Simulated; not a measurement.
YN (rock salt)

```
YN
1.0
    0.00000     4.85616     4.85616
    2.42808     0.00000     2.42808
    2.42808     2.42808     0.00000
Y N
2 2
Cartesian
  0.00000   0.00000   0.00000
  2.42808   4.85616   2.42808
  2.42808   2.42808   2.42808
  2.42808   4.85616   4.85616
```

The atoms are displaced by Q × the pattern below (from a DFPT mode at L = (0.5, 0.0, 0.0), largest move 1; Q in Å), at fixed cell. It is one choice among 2 degenerate patterns. (q is in reciprocal vectors of the primitive cell; the cell shown is doubled to hold the pattern.)

```csv
atom,x,y,z
N3,-0.285,0.520,-0.805
N4,0.285,-0.520,0.805
```

Atoms not listed stay in place.

These are PBEsol (plane waves to 420 eV, PAW, scalar-relativistic) values and carry that method's errors. k mesh 6×12×12 (Γ-centred), Fermi-Dirac smearing 0.05 eV. E stands for the smeared free energy. The relaxation of YN began in P3_121 and ended in this group. YN is run without spin polarisation. YN was relaxed with its symmetry unable to fall. ΔE is measured from the undisplaced structure.

```
Q (Å)   ΔE (meV/cell)
------  -------------
-0.100           75.2
-0.067           33.4
-0.033            8.3
0.000             0.0
0.033             8.3
0.067            33.4
0.100            75.2
```

Question: Which DFPT wavenumber at L = (0.5, 0.0, 0.0) belongs to this mode?
A) 142 cm⁻¹
B) 307 cm⁻¹
C) 557 cm⁻¹
D) 381 cm⁻¹

Answer: D, 381 cm⁻¹. The curvature of the scan gives 381 cm⁻¹

(A displaced cell: forces are minus the slopes of the energy, force constants its curvatures, and phonons follow from these.)
